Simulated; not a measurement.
Task: BaBrF in space group P4/nmm (No. 129; Ba on 2c, Br on 2c, F on 2a) is relaxed with the unnamed program at the PBE level (PAW). What lattice parameters of the conventional cell result?

Result: a = 4.542 Å, c = 7.598 Å.

Task: Give the free coordinates with the occupied sites.

Result: In one choice of origin and axes:

```json
[
 {"atom": "Ba", "site": "2c", "symmetry": "4mm", "x": "0.5000", "y": "0.0000", "z": "0.1906"},
 {"atom": "Br", "site": "2c", "symmetry": "4mm", "x": "0.0000", "y": "0.5000", "z": "0.3516"},
 {"atom": "F", "site": "2a", "symmetry": "-4m2", "x": "0.0000", "y": "0.0000", "z": "0.0000"}
]
```

Task: Is it a metal or does it have a gap at this level?

Result: A gap of 4.87 eV, direct.

The workflow started from an entry of the Crystallography Open Database (COD). Its standing as an ambient phase is unchecked. The PBE relaxation kept the symmetry of its start; whether a distortion lowers the energy is not shown. Scalar-relativistic: spin–orbit coupling is off unless named, which matters more the heavier the elements.

Potentials: the later of the program's two PAW sets.
